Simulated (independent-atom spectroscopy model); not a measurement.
X-ray reflectivity of InSb / NbN / GaN

Calculated: specular X-ray reflectivity by Parratt recursion with Névot-Croce roughness and Henke factors; no beam divergence or background; θ is the grazing angle of incidence, not 2θ. Photon energy 17479.3 eV; layers from the top.

```csv
layer,density (g/cm³),thickness (nm),roughness of its top (nm)
InSb,5.75,3.2,0.31
NbN,7.41,6.99,0.42
GaN,6.15,substrate,0.19
```

(θ (°), log₁₀ R): (0.090, -0.01), (0.130, -0.03), (0.170, -0.42), (0.210, -1.31), (0.250, -2.29), (0.290, -2.65), (0.330, -2.73), (0.370, -3.08), (0.410, -3.45), (0.450, -3.31), (0.490, -3.20), (0.530, -3.29), (0.570, -3.51), (0.610, -3.72), (0.650, -3.75), (0.690, -3.77), (0.730, -3.91), (0.770, -4.22), (0.810, -4.59), (0.850, -4.68), (0.890, -4.65), (0.930, -4.81), (0.970, -5.18), (1.010, -5.37), (1.050, -5.11), (1.090, -5.00), (1.130, -5.12), (1.170, -5.38), (1.210, -5.50), (1.250, -5.37), (1.290, -5.34), (1.330, -5.49), (1.370, -5.84), (1.410, -6.15), (1.450, -6.02), (1.490, -5.94), (1.530, -6.13), (1.570, -6.60), (1.610, -6.84), (1.650, -6.46)

The reflectivity stays below one half from 0.17° on. Away from its ends the grid shows 6 minima deeper than 0.02 in log₁₀ R, and log₁₀ R is -6.5 at 1.65°.
